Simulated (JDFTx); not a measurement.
```yaml
surface: Ta2H(010), H outermost, slab composition Ta6H4
bulk: Ta2H, C222, lattice of mp-24082 (not re-optimised)
slab: 10 atoms in 7 planes, 1x1, 7.2 Å between the outermost planes
in-plane cell: 3.441 × 4.759 Å, 16.37 Å²
cell_height: 23.1 Å
sampling: 6×6×1 k mesh, Fermi smearing 0.01 Ha, no spin polarisation
```

Whether this polymorph is the ambient one wasn't checked. Neither spin polarisation nor a larger cell was tried.

Profiles through the double layer of this slab, charged, in CANDLE, water, 1 M NaF; PBE, GBRV ultrasoft potentials, plane waves to 20/100 Ha, JDFTx (a modified build). z is the height above the outermost atoms, φ the plane-averaged electrostatic potential energy of an electron (zero in the bulk liquid), ρ_b the bound charge of solvent and ions, s the cavity shape function (0 in the solid, 1 in the liquid).

```csv
z (Å),n (e/Å³),s,φ (eV),ρ_b (10⁻³ e/Å³)
0.80,0.0228,0.00,-0.751,-7.04
1.27,0.0058,0.03,-0.152,-6.61
1.73,0.0014,0.22,-0.067,-0.20
2.19,0.0003,0.51,-0.048,0.15
2.65,0.0001,0.80,-0.039,0.02
3.11,0.0000,0.97,-0.033,-0.01
3.58,0.0000,1.00,-0.028,-0.01
4.04,0.0000,1.00,-0.024,-0.01
4.50,0.0000,1.00,-0.021,-0.01
4.96,0.0000,1.00,-0.018,-0.01
5.42,0.0000,1.00,-0.015,-0.01
5.89,0.0000,1.00,-0.013,-0.01
6.35,0.0000,1.00,-0.011,-0.01
6.81,0.0000,1.00,-0.010,-0.01
7.27,0.0000,1.00,-0.008,0.00
7.73,0.0000,1.00,-0.007,0.00
```

### Question
Is the electrode positively or negatively charged, and roughly by how much?

### Answer
Positively: σ = 10.7 μC/cm² per face. The liquid's bound charge is of the opposite sign overall, and far from the surface φ decays with the screening length (3.0 Å).
